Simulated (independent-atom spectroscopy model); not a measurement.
## Ion backscattering of MgVCuO₄

Material: MgVCuO₄, density 4.174 g/cm³ (from a DFT-relaxed cell). Simulated ion backscattering from a thin film (Rutherford cross sections with L'Ecuyer screening, mean atomic weights, no energy loss or resonances); ideal resolution, and atoms about as light as the ion give no peak.

Conditions: 3 MeV ⁷Li ions, scattering angle 160°.

| energy (keV) | assignment | relative intensity | kinematic factor | cross section (b/sr) |
| --- | --- | --- | --- | --- |
| 482 | O | 20.9 | 0.1607 | 0.0588 |
| 947 | Mg | 14.9 | 0.3155 | 0.168 |
| 1752 | V | 62.2 | 0.5840 | 0.700 |
| 1951 | Cu | 100.0 | 0.6504 | 1.13 |
